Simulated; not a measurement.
AuCu3-type PaGa₃

The computed numbers are results of PBEsol, scalar-relativistic (collinear spin) in a plane-wave PAW code at 420 eV, Γ-centred 8×8×8 mesh, 0.05 eV Gaussian smearing; PAW files: the program's generated set soft_2.

```xyz
4
Lattice="4.2401 0.0000 0.0000 0.0000 4.2401 0.0000 0.0000 0.0000 4.2401" Properties=species:S:1:pos:R:3 pbc="T T T"
Pa    0.0000    0.0000    0.0000
Ga    0.0000    2.1201    2.1201
Ga    2.1201    2.1201    0.0000
Ga    2.1201    0.0000    2.1201
```

This is a trial structure made by placing the elements on a prototype's sites, so it needn't be the stable form.

Magnetic state: non-magnetic, site spin moments none.

Path: Γ–X–M–Γ–R–X | R–M, with Γ = (0.000, 0.000, 0.000), X = (0.000, 0.500, 0.000), M = (0.500, 0.500, 0.000), R = (0.500, 0.500, 0.500) in reciprocal vectors of the calculation's cell.

Question: Is it a metal or an insulator, and if it has a gap, where are the band edges on this path?

Answer: A metal: bands cross the Fermi level.

Bands as a text map, energy in eV from the Fermi level (dashes), each leg drawn with the same width, + spin up, o spin down, # both:
```
  3.71 |#     ###     # ## # #      #  #   ###   ####
  3.43 |  # ##   # #####                # #        ##
  3.14 |   #     ##   ###      ##       #           #
  2.86 |  ##        #   ##  # # #        #           
  2.57 | ###########        # ##         ###         
  2.29 |##    ###         ####            ##         
  2.00 |### ##   # #    ## ###            #          
  1.71 | # #        #  #    # #  #     ##            
  1.43 |  ##      ## ## ####   #  ##### ##  #########
  1.14 |####################### #####################
  0.86 |    ###############    #  ###################
  0.57 |       ######   ##      ##     #####     ##  
  0.29 |      #     ##### #   ###       ###        ##
  0.00 |##########-##--#-#######--------#--#-------#-
 -0.29 |   #     ###      ##     #       ##          
 -0.57 |    #      #    ## #           #          #  
 -0.86 |   ##    #  ##### #    #    ###     #########
 -1.14 |  #  #       # # #  # # # ## ##  ##  #       
 -1.43 |###     #  ##   ######   # # # #      #  #   
 -1.71 |   ## #   #       #   #   #     #            
 -2.00 |     #####       # #          ######         
 -2.29 |          #                    #       ##    
 -2.57 |       #   #    #      #           #         
 -2.86 |      #                       #        ##    
 -3.14 |     #  #   #             #       #          
 -3.43 |    #          #        ## #             #   
 -3.71 | ###     #   #               #        #      
 -4.00 |##            #    ####     #    #  ##    ###
        Γ      X      M      Γ      R      XR       M
```

Spin–orbit coupling, which matters for such heavy elements, is left out. The starting moments died out; a magnetic state reached from other starts isn't excluded.

Run time: the run behind this (4 atoms in its input, 2 SCF iterations) needed 17 s (wall time) on 4 threads (processor not recorded). The program was a development build.
